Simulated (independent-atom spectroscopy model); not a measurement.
Ion backscattering of CrCuRhSe₄

Material: CrCuRhSe₄, density 6.352 g/cm³ (from a DFT-relaxed cell). Simulated ion backscattering from a thin film (Rutherford cross sections with L'Ecuyer screening, mean atomic weights, no energy loss or resonances); ideal resolution, and atoms about as light as the ion give no peak.

Conditions: 0.1 MeV ¹H ions, scattering angle 170°.

```
energy (keV)  assignment  relative intensity  kinematic factor  cross section (b/sr)
        92.6          Cr                12.7            0.9260                  73.1
        93.9          Cu                18.4            0.9390                   106
        95.1          Se               100.0            0.9506                   144
        96.2          Rh                42.7            0.9619                   245
```
